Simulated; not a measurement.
A room-temperature photon detector needs heavy atoms to stop the photon, a gap wide enough for low dark current and narrow enough for many carriers.

GaAs serves as the reference. Photon energy 140 keV. Assumed: pair-creation energy 2.8 E_g + 0.6 eV (Klein's empirical rule), Fano factor 0.1, photoelectric stopping ∝ Z⁴ per atom, which holds roughly here since the photon lies above the K edge of every element up to Bi. The spin–orbit shift found at the semilocal level is added to the hybrid gap.

Where the numbers come from: HSE06 gap: HSE06 on the r²SCAN cell, no spin–orbit coupling; spin–orbit shift: r²SCAN, with minus without spin–orbit coupling; Z_eff: fourth root of the mean Z⁴ of the formula; volume per atom: r²SCAN, relaxed cell. The D4 dispersion term is added in values of the rows PbIF (P4/nmm, tP6), PbF4 (I4/mmm, tI10).

Started from generated or typed cells, with no claim that the phase is known: 6H-CdSe. Runs started from generated or typed cells of the structure named: GaAs. Not checked to be the ambient phase: PbIF (P4/nmm, tP6); PbF4 (I4/mmm, tI10). Spin–orbit coupling is left out unless named.

| crystal | HSE06 gap (eV) | spin–orbit shift (eV) | Z_eff | V (Å³/atom) |
|---|---|---|---|---|
| PbIF (P4/nmm, tP6) | 2.74 | −0.39 | 64.9 | 26.88 |
| 6H-CdSe | 1.52 | −0.12 | 42.7 | 28.85 |
| GaAs (zinc blende), reference | 1.36 | −0.10 | 32.0 | 22.74 |
| PbF4 (I4/mmm, tI10) | 3.88 | 0.02 | 54.8 | 14.41 |

Model: gap = HSE06 + shift; w = 2.8 E_g + 0.6 eV; pairs = photon energy/w; width = 2.355 √(F w E); stopping per length ∝ Z_eff⁴/V.

### Question
Work out gap estimate, pair energy, pairs, Fano-limited width and relative stopping for PbF4 (I4/mmm, tI10).

### Answer

E_g = 3.88 + (0.02) = 3.900 eV; w = 2.8 × 3.900 + 0.6 = 11.520 eV; pairs: 140000/11.520 = 12200; Fano-limited width: 2.355 × √(0.1 × 11.520 × 140000) = 946 eV; relative stopping: (54.8/32.0)⁴ × 22.74/14.41 = 13.6.

### Question
Put the candidates in order of relative stopping, highest first.

### Answer
The same steps for every row:

```csv
crystal,gap estimate (eV),pair energy (eV),pairs,Fano-limited width (eV),stopping (relative)
"PbIF (P4/nmm, tP6)",2.350,7.180,19500,747,14.3
6H-CdSe,1.400,4.520,31000,592,2.5
"GaAs (zinc blende), reference",1.260,4.128,33900,566,1.00
"PbF4 (I4/mmm, tI10)",3.900,11.520,12200,946,13.6
```

In order of relative stopping, highest first: PbIF (P4/nmm, tP6) (14.3 ± 2.9) ≈ PbF4 (I4/mmm, tI10) (13.6 ± 2.7), 6H-CdSe (2.5 ± 0.50), GaAs (1.00 ± 0.20). The ± follows from allowances picked for this note (volume per atom 1 %, 20 % for the model), carried to first order and added in quadrature, each row's own inputs moving alone; ≈ joins neighbours closer than their two ± added in quadrature. On this figure 3 of 3 candidates do clearly better than the reference.

Only gap estimates over 1.2 eV were drawn, for low dark current. Only the photoelectric part is compared; Compton scattering adds to the stopping, most in the lighter rows, and below a K edge the order can change altogether. Trapping and ion migration, which decide whether charge is collected, are not computed. Where several phases of a formula are at hand, those over 0.1 eV/atom above the lowest were not drawn (by r²SCAN where it compared them, else by the largest value; a layered or molecular lowest phase counts only with a dispersion term); other phases could lie lower still. Rows are perfect crystals in the structures named, stable or not; films, defects and interfaces will differ. The rows are a sample and no shortlist: familiar crystals first, some related and some not, whatever their agreement with measurement; tables with many equal figures were not kept. Limits of the draw: gap of 1.2 to 4 eV, Z_eff over 30, shift under 0.8 eV; no phases known only at other temperatures or pressures; no unfamiliar magnets, and cubic perovskites only if shown or known to be stable. As a rule kept out of such tables: 4f compounds, open-shell compounds run without a Hubbard term, cells found unstable in the tests at hand, cells close to a higher symmetry, and runs set to a pressure or over 12 % in volume from the crystal's fullest run.
